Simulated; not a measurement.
K3Sb2Au3: reading a single point

```yaml
crystal:
  lattice:
    - [6.19267, 0.00000, 0.00000]
    - [-3.09634, 5.36301, 0.00000]
    - [-3.09634, 1.78767, 7.16716]
  atoms:
    - { symbol: K, position: [0.50000, 0.50000, 0.50000] }
    - { symbol: Au, position: [0.50000, 0.00000, 0.00000] }
    - { symbol: Au, position: [0.00000, 0.50000, 0.00000] }
    - { symbol: Au, position: [0.50000, 0.50000, 0.00000] }
    - { symbol: Sb, position: [0.24230, 0.75770, 0.72690] }
    - { symbol: Sb, position: [0.75770, 0.24230, 0.27310] }
    - { symbol: K, position: [0.08070, 0.91930, 0.24210] }
    - { symbol: K, position: [0.91930, 0.08070, 0.75790] }
```

Method: PBE, no spin polarisation; PAW, plane waves to 420 eV, 5×5×5 Γ-centred mesh, fermi-dirac occupations (width 0.1 eV), atoms fixed.

**Forces.** The largest is on Sb5 (and as large on other atoms): 0.79 eV/Å, components (0.00, 0.00, -0.79). It makes 138° with the line to a nearest neighbour, Au2 at 2.65 Å, pointing away from it.
**Formation energy.** -0.46 eV an atom against the elements' usual phases (free molecules for gases, crystals otherwise, with no correction for O₂ or N₂), so it is bound against them; other compounds may still compete. Relaxing would lower it.
**Electronic structure.** The gap is 0.99 eV, indirect (the least direct gap found is 1.03 eV).
**Stress.** The pressure is 2.6 GPa (compression positive), so with the atoms held at these fractions the cell would first expand.

Origin: a database entry at a rescaled volume. Caveats: no spin-orbit coupling, which can shift this gap by tenths of an eV.

The run behind this (8 atoms in its input) needed 76 s on one thread (processor not recorded). The program was a development build.
